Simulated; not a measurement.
TaAgS3:
```yaml
crystal:
  lattice:
    - [1.69354, -7.06840, 0.00000]
    - [1.69354, 7.06840, 0.00000]
    - [0.00000, 0.00000, 7.78168]
  atoms:
    - { symbol: Ag, position: [0.00005, 0.99995, 0.75972] }
    - { symbol: Ag, position: [0.99995, 0.00005, 0.25972] }
    - { symbol: S, position: [0.10376, 0.89624, 0.00981] }
    - { symbol: S, position: [0.89624, 0.10376, 0.50981] }
    - { symbol: S, position: [0.32657, 0.67343, 0.83052] }
    - { symbol: S, position: [0.67343, 0.32657, 0.33052] }
    - { symbol: Ta, position: [0.73732, 0.26268, 0.00982] }
    - { symbol: Ta, position: [0.26268, 0.73732, 0.50982] }
    - { symbol: S, position: [0.32656, 0.67344, 0.18913] }
    - { symbol: S, position: [0.67344, 0.32656, 0.68913] }
```

Relaxed with r²SCAN. Special points in fractions of this cell's reciprocal vectors: Γ (0.000, 0.000, 0.000); Y (-0.500, 0.500, 0.000); C0 (-0.264, 0.736, 0.000); Σ0 (0.264, 0.264, 0.000); Z (0.000, 0.000, 0.500); A0 (0.264, 0.264, 0.500); E0 (-0.264, 0.736, 0.500); T (-0.500, 0.500, 0.500); S (0.000, 0.500, 0.000); R (0.000, 0.500, 0.500).

Question: List the band energies nearest the Fermi level at these points for r²SCAN in a plane-wave PAW code.

Answer: In eV from the Fermi level; about four levels below and three above (degenerate sets whole), none deeper than 8.9 eV; points with the same levels are listed once.

```
k                     below                above
--  -----------------------  -------------------
Γ   -0.87 -0.48 -0.43 -0.01  0.31 0.74 1.79 1.80
Y    -1.36 -1.25 -0.63 0.00       0.38 0.71 1.17
C0  -1.80 -1.73 -1.68 -1.05       1.51 2.24 2.30
Z   -1.20 -1.20 -0.96 -0.96  0.62 0.62 1.46 1.46
A0  -2.05 -2.05 -1.14 -1.14  2.07 2.07 2.38 2.38
T   -1.60 -1.60 -1.03 -1.03  0.90 0.90 1.80 1.80
S   -1.94 -1.60 -1.52 -1.10       1.55 2.13 2.40
R   -1.88 -1.88 -1.16 -1.16  2.05 2.05 2.43 2.43
```

Space group Cmcm. The workflow started from an entry of the Crystallography Open Database (COD), which files this formula under 2 space groups. Whether it is the stable phase at ambient conditions was not checked. The cell was relaxed with r²SCAN under the symmetry of its start; its stability against distortions is not shown here. No spin polarisation was allowed. Point labels and valley counts follow the cell and symmetry of the run, lower than the named group. The Fermi level of a semimetal is unsure by some 0.05 eV on such meshes. Scalar-relativistic: spin–orbit coupling is off unless named, which matters more the heavier the elements.

Potentials: the later of the program's two PAW sets. The files were generated under PBE; for other functionals the program regenerates the frozen cores, and for LDA and PBEsol the local potential too.
